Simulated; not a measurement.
ZrIr3, in the lowest of the structures calculated here: Pm-3m (No. 221), cP4, Cu3Au type; a = 3.933 Å, b = 3.933 Å, c = 3.933 Å, α = 90.00°, β = 90.00°, γ = 90.00°; Zr 1a (0.000, 0.000, 0.000); Ir 3c (0.000, 0.500, 0.500). Computed with PBEsol (plane waves to 420 eV, PAW, scalar-relativistic). Element references, the lowest calculated here: Zr (P6/mmm, not the ambient form), Ir (Fm-3m).

Total energies (eV/atom, σ → 0; comparable only within this code, potentials and settings):

```json
[
 {"phase": "ZrIr3 (Pm-3m)", "E (eV/atom)": "-9882.173"},
 {"phase": "Zr (P6/mmm)", "E (eV/atom)": "-4128.645"},
 {"phase": "Ir (Fm-3m)", "E (eV/atom)": "-11799.034"},
 {"phase": "ZrIr2 (Fd-3m)", "E (eV/atom)": "-9242.916"},
 {"phase": "ZrIr (Pm-3m)", "E (eV/atom)": "-7964.594"}
]
```

Task: What is the formation energy of this Pm-3m form of ZrIr3 from the elements?

Result: E_f = -9882.173 − [1 × (-4128.645) + 3 × (-11799.034)] / 4 = -0.74 eV/atom (-2.9 eV per formula unit).

Task: Is it stable against the other phases calculated?

Result: Yes: the most favourable decomposition, ZrIr3 → Ir + ZrIr2 (ZrIr2 Fd-3m, Ir Fm-3m), costs 0.23 eV/atom.

Task: Over what range of chemical potentials is ZrIr3 stable among the phases calculated here? Give the corners of its window as Δμ = μ − μ(element).

Result: 
| in equilibrium with | Δμ(Ir) (eV) | Δμ(Zr) (eV) |
|---|---|---|
| Ir | 0.0 | -2.9 |
| ZrIr | -0.7 | -0.8 |

At every corner Σ nΔμ equals the formation energy, about -2.9 eV per formula unit; the corners carry the error of several atoms' energies, a few 0.01 eV.

This is the hull of the energies calculated here, no anion corrections; phases that were not calculated are missing from it. Values are rounded to 0.01 eV/atom. Spin-orbit coupling is missing from these energies, which matters for elements this heavy. The compounds carry no spin polarisation.
